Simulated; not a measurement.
## InP and its competing phases

Computed with DFT PBE+D3(BJ), scalar-relativistic, plane waves, PAW. Settings: cutoff 420 eV, Γ-centred meshes spaced at most about 0.3 Å⁻¹ (2π included), Gaussian smearing. No spin polarisation.

Formation energies are uncorrected and refer to the elements' standard structures at the same level. The references include black phosphorus.

Temperature and zero-point effects are left out.

The competitors are the elements and 2 reference phases of this chemical system (from databases or known types: InP, InP3), relaxed at the same level; other known phases may be missing.

The candidate was reached from: sheets of the InP type stacked in turn.

```
CELL_PARAMETERS angstrom
4.13039 0.00000 0.00000
-2.06520 3.57702 0.00000
0.00000 0.00000 6.95821
ATOMIC_POSITIONS crystal
In 0.00000 0.00000 0.20073
In 0.00000 0.00000 0.79927
P 0.66667 0.33333 0.34060
P 0.66667 0.33333 0.65940
```

Problem. Is it stable, and against what?

Solution. Not the lowest form: another structure of the same formula lies lower. Its formation energy is -0.086 eV/atom. The lowest competing phase at this composition is this:

```csv
phase,space group,source,share of atoms,ΔE_f (eV/atom)
InP,F-43m (No. 216),Materials Project,1.0000,-0.198
```

The candidate lies 112 meV/atom above this phase. The candidate matches no cell in the subsets of the Crystallography Open Database and the Materials Project at hand. It is metastable at best. Whether it is a true minimum wasn't tested by phonons. It holds P–P pairs (shortest 2.22 Å).
